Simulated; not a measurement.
Here is the system:

AlB2:
```
AlB2
1.0
    2.97448     0.00000     0.00000
   -1.48724     2.57598     0.00000
    0.00000     0.00000     3.22862
Al B
1 2
Direct
  0.00000   0.00000   0.00000
  0.66667   0.33333   0.50000
  0.33333   0.66667   0.50000
```

This is the LDA-relaxed structure. Tensor components refer to the Cartesian frame of this cell.

All from LDA in a plane-wave PAW code, unless another level is named. Estimate the Poisson's ratio.

0.23.

And the elastic constants (relaxed ions, GPa)?

C11 = 595, C12 = 104, C13 = 2.5, C33 = 427, C44 = 46.3.

Give the highest zone-centre frequency.

123.6 meV.

Space group P6/mmm. The cell was relaxed with LDA under the symmetry of its start; of distortions, only those at the zone centre were tested. As this level gives no gap, shear constants depend on the k-mesh and smearing (Fermi–Dirac, 0.1 eV here).

Potentials: the later of the program's two PAW sets.
